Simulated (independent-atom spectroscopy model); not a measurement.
X-ray reflectivity of IrO₂ / WS₂ / BN / NbN / InP

Calculated: specular X-ray reflectivity by Parratt recursion with Névot-Croce roughness and Henke factors; no beam divergence or background; θ is the grazing angle of incidence, not 2θ. Photon energy 17479.3 eV; layers from the top.

| layer | density (g/cm³) | thickness (nm) | roughness of its top (nm) |
| --- | --- | --- | --- |
| IrO₂ | 11.31 | 32.5 | 0.86 |
| WS₂ | 6.87 | 1.79 | 0.6 |
| BN | 2.01 | 1.66 | 0.55 |
| NbN | 8.32 | 2.98 | 0.34 |
| InP | 4.81 | substrate | 0.15 |

```
θ (°)  log₁₀ R
 0.06    -0.02
 0.07    -0.03
 0.08    -0.03
 0.09    -0.04
  0.1    -0.05
 0.11    -0.05
 0.12    -0.06
 0.13    -0.07
 0.14    -0.08
 0.15    -0.09
 0.16    -0.10
 0.17    -0.12
 0.18    -0.15
 0.19    -0.20
  0.2    -0.31
 0.21    -0.57
 0.22    -0.73
 0.23    -0.91
 0.24    -1.33
 0.25    -1.19
 0.26    -1.16
 0.27    -1.57
 0.28    -2.12
 0.29    -1.53
  0.3    -1.42
 0.31    -1.78
 0.32    -3.15
 0.33    -2.05
 0.34    -1.69
 0.35    -1.79
 0.36    -2.43
 0.37    -3.38
 0.38    -2.17
 0.39    -1.97
  0.4    -2.16
 0.41    -2.93
 0.42    -3.32
 0.43    -2.44
 0.44    -2.30
 0.45    -2.52
 0.46    -3.33
 0.47    -3.63
 0.48    -2.80
 0.49    -2.66
  0.5    -2.88
 0.51    -3.68
 0.52    -4.07
 0.53    -3.19
 0.54    -3.03
 0.55    -3.24
```

The reflectivity stays below one half from 0.2° on. Away from its ends the grid shows 7 minima deeper than 0.02 in log₁₀ R, and log₁₀ R is -3.2 at 0.55°.
